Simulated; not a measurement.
The relaxed structure here is a generated cell of GaP: the first start was made by placing the elements on the sites of a structure type, and the end was not matched to a known phase here, so it may be hypothetical. Known forms of GaP include space group No. 216.

The end point of a relaxation of GaP. Space group Pccm (No. 49). Computed with PBE (plane waves to 420 eV, PAW, scalar-relativistic).

```xyz
8
Lattice="3.8299 0.0000 0.0000 0.0000 6.4275 0.0000 0.0000 0.0000 7.2142" Properties=species:S:1:pos:R:3 pbc="T T T"
Ga     1.9150     0.0000     0.0000
Ga     1.9150     0.0000     3.6071
Ga     0.0000     3.2138     1.8035
Ga     0.0000     3.2138     5.4106
P      0.2866     1.6317     0.0000
P      3.5433     1.6317     3.6071
P      3.5433     4.7959     0.0000
P      0.2866     4.7959     3.6071
```

| Property | Result |
|---|---|
| Volume per atom | 22.20 Å³ |
| Band gap | zero (metallic) |
| Density of states at the Fermi level | about 0.33 states/eV/atom (0.05 eV Fermi–Dirac broadening, 12×7×7 k-mesh) |
| Shortest distances | Ga–P 2.31 Å; P–P 3.22 Å |
| k-mesh | 12×7×7 |

Band energies at high-symmetry points (eV from the Fermi level; labels of this space group; no spin-orbit coupling), from −5 eV up to 2.9 eV:

```tsv
point	energies
Γ	-3.76 -1.98 -1.87 -1.79 -1.68 -0.73 -0.12 0.00 0.18 0.31 0.35 1.64 2.57
X	-4.87 -3.50 -3.27 -2.96 -2.17 -1.61 -1.32 -0.23 0.94 1.35 1.70 1.78 2.19 2.28
S	-4.58 -3.67 -3.46 -3.08 -2.93 -1.92 -1.75 -1.52 -0.80 0.01 1.22 1.33 1.49 2.08 2.50
Y	-4.92 -4.89 -4.72 -3.62 -3.50 -1.43 -0.98 -0.96 -0.87 -0.48 -0.33 0.77 1.63 1.83 1.98 2.57
Z	-4.74 -4.74 -2.55 -2.55 -1.37 -1.37 -0.27 -0.27 0.04 0.04 0.23 0.23 1.15 1.15
U	-3.85 -3.85 -3.22 -3.22 -1.87 -1.87 -1.37 -1.37 1.06 1.06 1.89 1.89 2.31 2.31
R	-4.33 -4.33 -4.22 -4.22 -2.89 -2.89 -2.09 -2.09 -1.57 -1.57 0.95 0.95 1.10 1.10 2.10 2.10
T	-4.38 -4.38 -3.40 -3.40 -2.97 -2.97 -0.96 -0.96 -0.67 -0.67 2.14 2.14 2.78 2.78
```

No spin polarisation in the result.

The run could not lose the symmetry of its start: the end is stationary, and may be a saddle point rather than a minimum.

It was reached from a disturbed copy of a P4₂/mmc (No. 131) cell, against which it lies -0.02 eV/atom.
